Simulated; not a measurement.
ScRu (CsCl type, Pm-3m) under volume change, PBEsol in a plane-wave PAW code, scaled uniformly.

| V (Å³/atom) | E − E(relaxed) (meV/atom) | P (GPa) |
|---|---|---|
| 14.448 | 73.2 | 17.78 |
| 14.925 | 30.8 | 10.92 |
| 15.401 | 7.3 | 5.04 |
| 15.877 | 0.0 | 0.00 |
| 16.354 | 6.6 | -4.32 |
| 16.830 | 25.1 | -8.03 |
| 17.306 | 53.8 | -11.21 |

Problem. What does a third-order Birch–Murnaghan fit give for V₀, B₀ and B′?

Solution. V₀ = 15.88 Å³/atom, B₀ = 155 GPa, B′ = 4.1.

The workflow started from an entry of the Crystallography Open Database (COD). Its standing as an ambient phase is unchecked. The cell was relaxed with PBEsol under the symmetry of its start; of distortions, only those at the zone centre were tested. The run is not spin-polarised.

Potentials: the later of the program's two PAW sets.
